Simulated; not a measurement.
With PBE+D3(BJ) in a plane-wave PAW code, C in the trigonal phase (R-3m; C on 6c, C on 6c) relaxes to a = 2.465 Å, c = 20.879 Å. C on 6c has 3 nearest neighbours from 1.42 Å (trigonal planar); C on 6c has 3 nearest neighbours from 1.42 Å (trigonal planar).

Electronic character: no gap, with almost no states at the Fermi level (zero-gap or semimetallic).

An equation-of-state fit gives a bulk modulus of 28.7 GPa.

The workflow started from a Materials Project entry (that database holds measured and hypothetical structures alike); the Crystallography Open Database files this formula in space group No. 166, but the cells were not matched. It is not the phase usual at ambient conditions (space group No. 194, 227). The cell was relaxed with PBE+D3(BJ) under the symmetry of its start; whether a distortion lowers the energy is not shown.

Potentials: the later of the program's two PAW sets.
